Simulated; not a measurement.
A starting guess for Bi:

```
CELL_PARAMETERS angstrom
      0.00000     3.59685     3.59685
      3.59685     0.00000     3.59685
      3.59685     3.59685     0.00000
ATOMIC_POSITIONS crystal
  Bi 0.00000 0.00000 0.00000
  Bi 0.25000 0.25000 0.25000
```

**Question.** What pressure does the unnamed program at the PBE level (PAW) find here?

**Answer.** 1.4 GPa.

**Question.** Cell and atoms are relaxed under the start's symmetry. What changes?

**Answer.** The volume grows by 4.5 % and the energy changes by -8 meV/atom; space group Fd-3m. Structure at the end of this first relaxation, on a coarse k-mesh:
```
CELL_PARAMETERS angstrom
      0.00000     3.64976     3.64976
      3.64976     0.00000     3.64976
      3.64976     3.64976     0.00000
ATOMIC_POSITIONS crystal
  Bi 0.00000 0.00000 0.00000
  Bi 0.25000 0.25000 0.25000
```

The start of the workflow was typed in or built on a structure type; neither database checked (COD, Materials Project) lists it. It is not the phase usual at ambient conditions (space group No. 166). The PBE relaxation kept the symmetry of its start; its stability against distortions is not shown here. Scalar-relativistic: spin–orbit coupling is off unless named, which matters more the heavier the elements.

Potentials: the earlier of the program's two PAW sets.
